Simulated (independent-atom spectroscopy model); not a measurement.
Angle-resolved photoemission from 2.4 nm Nb on GaAs

Simulated: angle-resolved photoelectron peak ratio of a uniform film on a substrate, with effective attenuation lengths from TPP-2M inelastic mean free paths (nominal band gaps) corrected for elastic scattering by the single-scattering albedo, Dirac-Hartree-Slater cross sections, magic-angle geometry in the dipole approximation. Angles are from the surface normal. Film Nb (7.65 g/cm³) on GaAs (5.32 g/cm³), photon energy 1486.7 eV, peaks Nb 3p3/2 (film) and Ga 2p3/2 (substrate).

Attenuation lengths: 1.67 nm for the film peak in the film, 0.702 nm for the substrate peak in the film and 0.826 nm in the substrate.

The ratio is R = R∞·[1 − exp(−d/(L_f cos θ))]/exp(−d/(L_s cos θ)), with L_f and L_s the first two lengths and R∞ = 1.185 the ratio of the bulk signals, which holds the third.

```tsv
emission angle (°)	film/substrate ratio
0	27.5
10	29.2
20	35.2
30	49.6
40	86.7
45	129
50	215
```
